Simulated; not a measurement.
MgHgSe2 as one 4-atom ordering (P-4m2) on the zincblende lattice, relaxed with r2SCAN, was run in a plane-wave code under altered settings. All numbers are computed, without spin polarisation but where a row says otherwise.

```
CELL_PARAMETERS angstrom
4.31386 0.00000 0.00000
0.00000 4.31386 0.00000
0.00000 0.00000 5.98545
ATOMIC_POSITIONS crystal
Mg 0.00000 0.00000 0.00000
Se 0.00000 0.50000 0.23548
Hg 0.50000 0.50000 0.50000
Se 0.50000 0.00000 0.76452
```

The base run's other keys:
```yaml
kpoints:
  mp_grid: { grid: [4, 4, 4] }
hamiltonian:
  xc: pbe
scf:
  occupations: { method: fixed }
  n_extra_bands: 5
```

It takes 6 iterations with 2149 plane waves at 420 eV and 18 k points, and leaves a mean stress of +1.47 GPa. The gap over this mesh is 0.625 eV. It ran on 4 threads of Arm Neoverse N1 (shared host).

Outcomes, with energy and stress as changes against the base:
```tsv
setting	outcome	ΔF (meV/atom)	Δ mean stress (GPa)	gap on the mesh (eV)	iterations	wall time
scf.mixing.ndim: 30	converged	0.0	0.00	0.625	6	2.9 s
scf.occupations: methfessel_paxton 0.001	converged	0.0	0.00	0.625	7	3.2 s
basis.xc_grid: 1	converged	0.0	0.00	0.625	6	3.1 s
scf.occupations: cold 0.2 (narrowed to 0.09 eV by the program)	converged	0.0	0.00	0.625	10	4.8 s
accuracy: low	converged	0.0	0.00	0.625	6	3.1 s
scf.n_extra_bands: 0	converged	0.0	0.00	0.625	7	2.9 s
basis.ecutwfc: 600	converged	-0.9	0.00	0.625	6	4.7 s
scf.mixing.beta: 0.05	converged	0.0	0.00	0.625	11	3.6 s
hamiltonian.pseudopotentials: nc (cutoff then 1170 eV)	converged	–	0.00	0.620	8	11 s
scf.mixing.beta: 1.0	converged	0.0	0.00	0.625	6	3 s
scf.occupations: methfessel_paxton 0.5	converged	+4.6	-0.06	0.628	7	2.9 s
hamiltonian.dispersion: d3bj	converged	-298	-1.97	0.625	6	3 s
basis.ecutwfc: 350	converged, warned	+1.9	+0.01	0.625	6	2.5 s
magnetization.initial_magnetization: 0.5	refused	–	–	–	–	0.07 s
scf.max_iter: 1	not converged	–	–	–	1	1.5 s
```
A dash marks a value that wasn't obtained or can't be compared. Stress is positive in compression. The base took 3 s.

- scf.occupations: methfessel_paxton 0.5. The free energy moves by +4.6 meV an atom, the mean stress by -0.06 GPa and the gap on the mesh by +0.004 eV (to 0.628). The term −TS is +10.7 meV an atom, of a sign that arises since this scheme's broadening is partly negative. A width of 0.5 eV moves electrons across a gap of 0.62 eV: this is no longer the ground state.
- hamiltonian.dispersion: d3bj. The free energy moves by -298 meV an atom, the mean stress by -1.97 GPa and the gap on the mesh by 0.000 eV (to 0.625). A pairwise correction adds to energy, forces and stress after the SCF and leaves the bands alone.
- basis.ecutwfc: 350. 1675 plane waves in place of 2149. The free energy moves by +1.9 meV an atom, the mean stress by +0.01 GPa and the gap on the mesh by 0.000 eV (to 0.625). The basis is too small: these are errors of the cutoff. Warned: cutoff below recommended.
- magnetization.initial_magnetization: 0.5. The input is refused before any iteration. Error: inconsistent input (scf.occupations.method, magnetization): a σ = 0 step fill (method: fixed, or a smearing width below the step floor) with no hard lock on the total moment puts the same N_el/2 bands in each spin channel, which gives a total moment of zero, but the starting moments sum to +0.5000 μB […]
- scf.max_iter: 1. The run did not converge. It stopped after 1 iteration; the base needs 6. Nothing that it printed is a property of the solid. Error: did not converge after 1 iteration: dr2 = 4.30e-4 (threshold 1.00e-7), under the density mixer `msr1`, which `scf.mixing.algorithm: auto` chose by the deck's other keys (type `scf.mixing.algorithm: msr1` to keep it) […]

Within 1 meV an atom, 0.1 GPa and 0.005 eV of the base stay: scf.mixing.ndim: 30; scf.occupations: methfessel_paxton 0.001; basis.xc_grid: 1; scf.occupations: cold 0.2; accuracy: low; scf.n_extra_bands: 0; basis.ecutwfc: 600; scf.mixing.beta: 0.05; scf.mixing.beta: 1.0.

Spin-orbit coupling is left out; in compounds of Pb, Bi, Tl or Hg it can lower a gap by up to about 1 eV, split its edges or invert the bands.
